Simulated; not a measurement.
Consider the following.

SnS:
```yaml
crystal:
  lattice:
    - [11.41142, 0.00000, 0.00000]
    - [0.00000, 3.95882, 0.00000]
    - [0.00000, 0.00000, 4.52686]
  atoms:
    - { symbol: Sn, position: [0.62258, 0.25000, 0.36112] }
    - { symbol: Sn, position: [0.37742, 0.75000, 0.63888] }
    - { symbol: Sn, position: [0.87742, 0.75000, 0.86112] }
    - { symbol: Sn, position: [0.12258, 0.25000, 0.13888] }
    - { symbol: S, position: [0.34801, 0.25000, 0.01784] }
    - { symbol: S, position: [0.65199, 0.75000, 0.98216] }
    - { symbol: S, position: [0.15199, 0.75000, 0.51784] }
    - { symbol: S, position: [0.84801, 0.25000, 0.48216] }
```

This is the r²SCAN+D4-relaxed structure.

All from r²SCAN+D4 in a plane-wave PAW code, unless another level is named. Predict the gap with spin–orbit coupling.

1.18 eV.

Predict the electron effective mass with spin–orbit coupling.

0.21, 0.24, 0.50 mₑ (principal values).

Give the formation energy from the elements (no fitted shifts).

-50 kJ/mol of atoms.

What about the weight of the conduction-edge state by species (Voronoi cells)?

Sn 62 %, S 38 %.

And the weight of the valence-edge state by species (Voronoi cells)?

S 54 %, Sn 46 %.

Space group Pnma. Symmetry was held in the r²SCAN+D4 relaxation; of distortions, only those at the zone centre were tested. The references are the lowest solids computed at this level, not always the standard phases. Scalar-relativistic: spin–orbit coupling is off unless named, which matters more the heavier the elements.

Potentials: the later of the program's two PAW sets.
